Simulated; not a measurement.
**Solar absorber screen**

A comparison from first-principles data. An absorber needs a gap near the optimum for sunlight and strong absorption just above it, so that a thin film suffices.

The reference row is GaAs. The sun is a 5800 K black body (k_BT_s = 0.4998 eV). The spin–orbit shift found at the semilocal level is added to the hybrid gap.

**Data**

Methods, by column: HSE06 gap: HSE06 on the r²SCAN cell, no spin–orbit coupling; spin–orbit shift: r²SCAN, with minus without spin–orbit coupling; the direct offset: r²SCAN; ε₁, ε₂: r²SCAN, independent particles, 0.5 eV above the lowest direct gap.

Model: gap = HSE06 + shift; ultimate efficiency u = x Σ_j e^(−jx)(x²/j + 2x/j² + 2/j³)/6.494, x = E_g/k_BT_s; k = √((|ε| − ε₁)/2); depth = 2.303 ħc/(2kE) = 227.2 nm·eV/(kE), at E = gap + direct offset + 0.5 eV.

```csv
crystal,HSE06 gap (eV),spin–orbit shift (eV),direct minus fundamental gap (eV),ε₁,ε₂,gap estimate (eV),ultimate efficiency (%),extinction k,90 % absorption depth (nm)
In2O3 (corundum),2.73,0.00,0.04,5.08,0.32,2.730,15.3,0.0710,980
"InGaN2 (P3m1, hP4)",1.41,0.00,0.00,7.07,1.47,1.410,41.3,0.2750,430
ZnSnN2 (Pna2₁),1.34,0.00,0.00,7.38,1.93,1.340,42.2,0.3523,350
"GaAs (zinc blende), reference",1.36,−0.10,0.00,13.64,1.29,1.260,43.0,0.1744,740
```

Runs started from generated or typed cells of the structure named: GaAs. No claim is made that these are known or stable phases: In2O3 (corundum); InGaN2 (P3m1, hP4). Spin–orbit coupling is left out unless named.

**Worked example**

The steps for ZnSnN2:

- E_g = 1.34 + (0.00) = 1.340 eV
- u at x = 1.340/0.4998 = 42.2 %
- k = √((√(7.38² + 1.93²) − 7.38)/2) = 0.3523
- absorption depth: 227.2/(0.3523 × (1.340 + 0.00 + 0.5)) = 350 nm

Arithmetic for GaAs:

1. E_g = 1.36 + (−0.10) = 1.260 eV
2. u at x = 1.260/0.4998 = 43.0 %
3. k = √((√(13.64² + 1.29²) − 13.64)/2) = 0.1744
4. absorption depth: 227.2/(0.1744 × (1.260 + 0.00 + 0.5)) = 740 nm

**Result**

In order of ultimate efficiency, highest first: GaAs (43.0 ± 1.5) ≈ ZnSnN2 (42.2 ± 1.9) ≈ InGaN2 (P3m1, hP4) (41.3 ± 2.3), In2O3 (corundum) (15.3 ± 4.4). The ± follows from allowances picked for this note (HSE06 gap 10 %, spin–orbit shift 0.03 eV, 2 % for the model), carried to first order and added in quadrature; ≈ joins neighbours closer than their two ± added in quadrature. 0 of the 3 others clearly beat the reference on this figure.

**Caveats**

Only crystals whose lowest direct gap lies within 0.1 eV of the fundamental one, with a spin–orbit shift under 0.6 eV, were drawn. The ultimate efficiency counts each photon above the gap as the gap energy, so it bounds the detailed-balance limit from above and peaks near 1.1 eV. The spectrum is shifted rigidly; excitons, phonon-assisted absorption and defects are left out. Where several phases of a formula are at hand, those over 0.1 eV/atom above the lowest were not drawn (by r²SCAN where it compared them, else by the largest value; a layered or molecular lowest phase counts only with a dispersion term); other phases could lie lower still. Rows were sampled with a lean to familiar crystals, related or not, whatever their agreement with measurement; tables with many equal figures were not kept. Limits of the draw: gap of 0.6 to 2.8 eV and within 0.1 eV of direct, shift under 0.6 eV, ε₂ over 0.03; no layered crystals or phases known only at other temperatures or pressures; no unfamiliar magnets, and cubic perovskites only if shown or known to be stable. As a rule kept out of such tables: 4f compounds, open-shell compounds run without a Hubbard term, cells found unstable in the tests at hand, cells close to a higher symmetry, and runs set to a pressure or over 12 % in volume from the crystal's fullest run.
